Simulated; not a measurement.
Unnamed-code input:

Unnamed-code input:
```yaml
crystal:
  lattice:
    - [3.2149544491, 1.9124434669, 0.0]
    - [-3.2149544491, 1.9124434669, 0.0]
    - [-1.8746894366, 0.0, 6.1492466549]
  atoms:
    - { symbol: Pr, position: [0.7502258052, 0.2497741948, 0.7499987461] }
    - { symbol: Pr, position: [0.2497741948, 0.7502258052, 0.2500012539] }
kpoints:
  mp_grid: { grid: [13, 13, 7] }
hamiltonian:
  xc: r2scan
  dispersion: d4
  pseudopotentials: { kind: paw }
magnetization: { spin_polarized: true }
scf:
  occupations: { method: gaussian, width: 0.1 }
relax:
  f_tol: 0.01
  max_steps: 60
  cell: { stress_tol: 0.004 }
output: { eigenvalues: true, populations: true }
```

Output (shortened):

```
Relaxation: its limit of steps is 60 (relax.max_steps)
Pr: projections on atomic orbitals take those of the free atom [Kr 4d10] 4f3 5s2 5p6 5d0 6s2, of charge +0.00 (hamiltonian.pseudopotentials.projection_atoms) …
Pseudopotentials: kind: paw
Pseudopotential: Pr, paw, valence charge 13
Functional definition: r2SCAN
Crystal: 2 atoms, lattice volume = 75.616 Å³
Basis set: ecut = 500 eV, 1883 PW (Γ), exchange–correlation on 120×120×192 points (64 copies of the dense FFT grid, shifted against one another)
Bands: 30, of which v1, the nominal top of the filled ones, is band 13 counted from 1 (12 counted from 0)
Symmetry: 4 space group operations
Space group: C2/m (ITA 12), of the structure as read, at distance tolerance 4.2e-5 Å
k-points: 322 of 1183
PAW frozen core: Pr, regenerated for the run's functional
Initial density: superposition of atomic densities (chi_scale 0.1, normalization cell)
Initial wavefunctions: pseudopotential atomic-orbital guess
Eigensolver: davidson
Functional: x = r2scan, c = r2scan; τ floored in thin density (d = 2e-4 eV/Å³)
Mixer restart at iter 1: flushing history
all-band conjugate gradients solve this SCF's bands
spin=Collinear: Kerker preconditioning applied to the charge; magnetization (m = ρ↑ − ρ↓) channel mixes plain (no charge-response kernel on spin).
Mixer restart at iter 2: flushing history
Mixer restart at iter 3: flushing history
Mixer restart at iter 15: flushing history
Mixer restart at iter 18: flushing history
Mixer restart at iter 21: flushing history
Mixer restart at iter 22: flushing history
Mixer restart at iter 23: flushing history
Mixer restart at iter 28: flushing history
SCF 1 converged in 35 iterations: F = -13897.525975 eV  dr2 = 8.17e-8
relax step   1: F+E_penalty+E_count = -13897.52597475 eV  Δ(F+E_penalty+E_count) = +0.000e0 eV  max|allowed force component| = 1.496e-3 eV/Å  Δτ_max = 0.0000 Å  P = -0.020 GPa  Ω = 75.616 Å³  (35 SCF iters, dr2 threshold 1.00e-7 eV, accepted)
density extrapolation: transplant  |δρ|_rms = 1.191e-1 e/Å³  SAD shift = 5.635e-4 e/Å³
Crystal: 2 atoms, lattice volume = 75.578 Å³
Initial density: handed on by an earlier stage of this run
Initial wavefunctions: those handed on with the density
spin=Collinear: Kerker preconditioning applied to the charge; magnetization (m = ρ↑ − ρ↓) channel mixes plain (no charge-response kernel on spin).
SCF 2 converged in 10 iterations: F = -13897.525997 eV  dr2 = 3.50e-9
relax step   2: F+E_penalty+E_count = -13897.52599719 eV  Δ(F+E_penalty+E_count) = -2.244e-5 eV  max|allowed force component| = 6.809e-4 eV/Å  Δτ_max = 0.0008 Å  P = -0.009 GPa  Ω = 75.578 Å³  energy of the carried Pulay correction = +3.472e-6 eV  (10 SCF …
density extrapolation: transplant  |δρ|_rms = 1.191e-1 e/Å³  SAD shift = 6.477e-4 e/Å³
Crystal: 2 atoms, lattice volume = 75.545 Å³
spin=Collinear: Kerker preconditioning applied to the charge; magnetization (m = ρ↑ − ρ↓) channel mixes plain (no charge-response kernel on spin).
SCF 3 converged in 10 iterations: F = -13897.526014 eV  dr2 = 1.13e-9
relax step   3: F+E_penalty+E_count = -13897.52601370 eV  Δ(F+E_penalty+E_count) = -1.650e-5 eV  max|allowed force component| = 2.841e-4 eV/Å  Δτ_max = 0.0006 Å  P = +0.002 GPa  Ω = 75.545 Å³  energy of the carried Pulay correction = +6.739e-6 eV  (10 SCF …
Crystal: 2 atoms, lattice volume = 75.545 Å³
Initial wavefunctions: pseudopotential atomic-orbital guess (no wavefunctions were taken with the density)
spin=Collinear: Kerker preconditioning applied to the charge; magnetization (m = ρ↑ − ρ↓) channel mixes plain (no charge-response kernel on spin).
SCF 4 converged in 28 iterations: F = -13897.526008 eV  dr2 = 4.75e-14
relax step   4: F+E_penalty+E_count = -13897.52600755 eV  Δ(F+E_penalty+E_count) = +6.147e-6 eV  max|allowed force component| = 2.827e-4 eV/Å  Δτ_max = 0.0000 Å  P = +0.002 GPa  Ω = 75.545 Å³  stress off target by 3.74e-3 GPa  SCF on the basis re-selected at …
the relaxation's final electronic state is not compared with the one that a single-point calculation of its input finds at the relaxed geometry …
SCF converged after 28 iterations
Stability not checked (another_mixer)
Magnetization: 6.1325 μB (16.0663 up, 9.9337 down)
Absolute magnetization: 6.1836 μB (∫|ρ↑−ρ↓|, with the PAW one-centre terms)
Spin contamination: 0.0925 ħ² per cell (⟨S²⟩ above its minimum at these occupations)
Per-site moments (μB) at R_I (Å): [(2.7460031453290594, 1.5429832425169272), (2.7460031453290603, 1.5429832425169272)]
Free energy (F): -13897.526008 eV
Harris-Foulkes:  -13897.526008 eV  (|F-HF|=1.09e-11)
Internal energy: -13897.508123 eV  (E = F + TS)
E sigma→0 (E₀):  -13897.517065 eV
Entropy (-TS):   -0.017884 eV (-8.942 meV/atom)
Fermi energy:    10.973629 eV
--- Per-component energies (eV) ---
  E_band       = -87.580905
  E_kinetic    = 669.303522
  E_local      = -1312.503818  (includes V_loc(G=0)·N_el)
  E_nonlocal   = 149.294911
  E_hartree    = 456.835805
  E_xc         = -425.947697
  E_vxc        = -536.269499  (∫ρ·V_xc dr)
  E_paw        = -11339.750599  (= ΣΔE_a)
  E_vpaw       = 1.034483  (= ΣTr[D̂ρ^β])
  E_aug_tail   =  0.000000  (compensation charges beyond the density's cutoff)
  E_vtau       = 27.887894  (kinetic-family band-sum trace: ∫τ·v_τ [+ j·A + Jᵃ·Aᵃ] dr)
  E_ewald      = -2094.805455
  E_disp       = -0.147417  (pairwise vdW)
  E_core_change = 0.212625  (= ΣΔE_core)
  E_smearing   = -0.017884  (= −TS)
  E_closure    = 0.000000  (closes the sum)
  Σ components = -13897.526008   (vs F -13897.526008, Δ=0.00e0)
--- Forces (eV/Å), atoms counted from 1 ---
  atom   1  Pr    -0.00008932     0.00000000    -0.00028271
  atom   2  Pr     0.00008932     0.00000000     0.00028271
  max |Σ_I F_I| component: 0.00e0 eV/Å
--- Stress (GPa, compression-positive) ---
        0.002496       0.000000      -0.000497
        0.000000       0.000478       0.000000
       -0.000590       0.000000       0.003508
  P = ⅓ Tr σ = 0.0022 GPa (0.022 kbar)
  The stress holds the Pulay correction. Without it, at fixed plane waves, as pw.x and ABINIT print it: P = -0.0115 GPa
  The stress includes an estimate of the error left by incomplete SCF convergence (largest component  0.0000 GPa …
--- Band table (eV; the first three rows and the last of 644) ---
  k-point 0 ↑: bands = ["-26.2171", "-26.0851", "-8.3993", "-7.5147", "-7.4106", "-7.3512", "-7.3509", "-7.2812", "6.7612", "8.6168", "10.3247", "10.3549", "10.3550", "10.4805", "10.5327", "10.8904", "12.0561", "12.1044", "12.3080", "12.3090", "12.3675", …
  k-point 1 ↑: bands = ["-26.2107", "-26.0917", "-8.3510", "-7.5068", "-7.4054", "-7.3974", "-7.3595", "-7.2988", "6.9086", "8.6194", "10.3255", "10.3532", "10.3599", "10.4566", "10.5179", "10.8519", "12.0958", "12.1077", "12.2238", "12.2835", "12.3904", …
  k-point 2 ↑: bands = ["-26.1927", "-26.1103", "-8.2134", "-7.5503", "-7.4846", "-7.3909", "-7.3826", "-7.3218", "7.3164", "8.5796", "10.3282", "10.3486", "10.3752", "10.3969", "10.4815", "10.6986", "12.0684", "12.0766", "12.1212", "12.1696", "12.2552", …
  k-point 321 ↓: bands = ["-24.7621", "-24.7055", "-7.3044", "-7.1279", "-6.7957", "-6.7295", "-6.5012", "-6.3665", "9.3393", "10.2712", "10.8130", "12.3270", "12.9442", "13.2282", "13.2664", "13.2929", "13.3801", "13.3901", "13.4104", "13.4884", "13.6638", …
  band table: 30 of 30 bands, residual norms ≤ 1.0e-3 eV
--- Relaxed structure (3 steps of the walk, 3 accepted, 1 SCFs on fresh bases) ---
  F+E_penalty+E_count = -13897.52600755 eV   max|allowed force component| = 2.827e-4 eV/Å   (the final SCF, on the basis selected at the relaxed cell)
to start a new deck from the relaxed geometry:
  cell:  # Å, volume = 75.5449 Å³
    - [3.2166107716274923, 1.9103203743361925, -0.004641246900274698]
    - [-3.2166107716274923, 1.9103203743361925, 0.004641246900274699]
    - [-1.8845325814479248, 2.3775531556395578e-18, 6.149820180897992]
  atoms:
    - { symbol: Pr, position: [0.7500155641813908, 0.24998443581860916, 0.7500098035732053] }
    - { symbol: Pr, position: [0.24998443581860913, 0.7500155641813907, 0.24999019642679432] }
--- Löwdin populations: 2 sites ---
  site symbol       q [e]    m [muB]
     0     Pr     12.9761     3.0560
     1     Pr     12.9761     3.0560
  spilling = 0.001837 (of n_electrons = 26.000000)
```

Cost: around 19 core-minutes (rough) on shared cores.

Space group I4/mmm (body-centred tetragonal) at a loose tolerance; at the tight one of the run, only C2/m is found. The workflow started from a Materials Project entry (that database holds measured and hypothetical structures alike); the Crystallography Open Database copy checked does not list it. It is not the phase usual at ambient conditions (space group No. 194). The cell was relaxed with r²SCAN+D4 under the symmetry of its start; whether a distortion lowers the energy is not shown. The run started spin-polarised, from site moments left out of the input above, and ended ferromagnetic, the only order run, not a proven ground state. The cell computed holds two magnetic atoms; an antiferromagnetic order of the two was not tried. The 4f shell is in the valence, and the state reached may lie above the lowest one. The moment of about 3 μB per atom and the six narrow spin-up bands just below the Fermi energy point to a 4f3, divalent-like state; real Pr metal is trivalent, with one localised 4f electron fewer, so the moment and volume here should not be read as those of the real metal. No Hubbard U is applied. The pairwise dispersion correction was not fitted to metals. Scalar-relativistic: spin–orbit coupling is off unless named, which matters more the heavier the elements.

Potentials: the later of the program's two PAW sets.

The unnamed code is a plane-wave DFT program.
